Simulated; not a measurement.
ScPd$_{3}$C (anti-perovskite), relaxed with PBEsol (plane waves, PAW): a = 4.148 Å, b = 4.148 Å, c = 4.148 Å, α = 90.00°, β = 90.00°, γ = 90.00°.

| Item | Result |
|---|---|
| ΔH_f (eV/atom) | -0.23 |
| B₀ by P(V) fit (GPa) | 188 |

Problem. The same phase is relaxed and computed with r²SCAN in the same code. What are the cell and these values now?

Solution. a = b = c = 4.182 Å, α = β = γ = 90.00°.

ΔH_f (eV/atom): -0.20
B₀ by P(V) fit (GPa): 177

Typed or built starts, not in the databases checked: ScPd3C, anti-perovskite. All cells were relaxed under the symmetry of their starts (and spin orders); stability against distortions was not tested throughout. Named crystals with no word on spin ran without spin polarisation. Scalar-relativistic: spin–orbit coupling is off unless named, which matters more the heavier the elements.

Potentials: the earlier of the program's two PAW sets. The files were generated under PBE; for other functionals the program regenerates the frozen cores, and for LDA and PBEsol the local potential too.

The program is a plane-wave DFT code.

Formation energies count from the lowest solids of the elements computed at the same level, not from gases.
